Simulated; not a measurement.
P:
```
CELL_PARAMETERS angstrom
      5.86776     0.00000     0.00000
      0.00000     6.07693     0.00000
      0.00000     0.00000    29.00000
ATOMIC_POSITIONS crystal
  P  0.50000 0.64360 0.52421
  P  0.50000 0.35640 0.47579
  P  0.30826 0.85445 0.47595
  P  0.30826 0.14555 0.52405
  P  0.69174 0.85445 0.47595
  P  0.69174 0.14555 0.52405
```
Free-standing layer in the xy plane with vacuum along z and no interaction between images.

Relaxed with r²SCAN+D4. Special points in fractions of this cell's reciprocal vectors: Γ (0.000, 0.000, 0.000); X (0.500, 0.000, 0.000); S (0.500, 0.500, 0.000); Y (0.000, 0.500, 0.000).

### Question
List the band energies nearest the valence-band maximum at these points for plane-wave PAW r²SCAN+D4.

### Answer
In eV from the valence-band maximum; about four levels below and three above (degenerate sets whole), none deeper than 8.9 eV; points with the same levels are listed once.

| k | below | above |
|---|---|---|
| Γ | -1.61 -1.30 -1.04 0.00 | 2.62 3.80 3.89 |
| X | -1.16 -0.85 -0.64 -0.45 | 2.10 2.83 3.49 |
| S | -1.33 -1.06 -0.78 -0.32 | 2.14 2.54 3.09 |
| Y | -1.55 -1.13 -0.68 -0.23 | 2.69 2.99 3.56 |

Space group P2/m. The layer was typed in or built on a layer type; whether it exists free-standing was not checked. Symmetry was held in the r²SCAN+D4 relaxation; its stability against distortions is not shown here.

Potentials: the later of the program's two PAW sets.
